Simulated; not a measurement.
Zr2S:
```
CELL_PARAMETERS angstrom
      3.54227     0.00000     0.00000
     -1.77113     3.06769     0.00000
      0.00000     0.00000    32.00000
ATOMIC_POSITIONS crystal
  Zr 0.66667 0.33333 0.45654
  S  0.00000 0.00000 0.50000
  Zr 0.33333 0.66667 0.54346
```
Free-standing layer in the xy plane with vacuum along z and no interaction between images.

Relaxed with r²SCAN+D4. Special points in fractions of this cell's reciprocal vectors: Γ (0.000, 0.000, 0.000); M (0.500, 0.000, 0.000); K (0.333, 0.333, 0.000).

### Question
List the band energies nearest the Fermi level at these points for plane-wave PAW r²SCAN+D4.

### Answer
In eV from the Fermi level; about four levels below and three above (degenerate sets whole), none deeper than 8.9 eV; points with the same levels are listed once.

```tsv
k	below	above
Γ	-0.29 -0.25 -0.18 -0.18	0.61 0.61 2.09
M	-7.46 -6.04 -5.79 -2.62	0.11 0.23 1.65
K	-5.88 -0.63 -0.63 -0.59	0.76 1.70 1.70
```

Space group P-3m1 (1T M2X-type). The layer was typed in or built on a layer type; whether it exists free-standing was not checked. The cell was relaxed with r²SCAN+D4 under the symmetry of its start; its stability against distortions is not shown here. No spin polarisation was allowed. Spin–orbit coupling is left out wherever it is not named.

Potentials: the later of the program's two PAW sets.
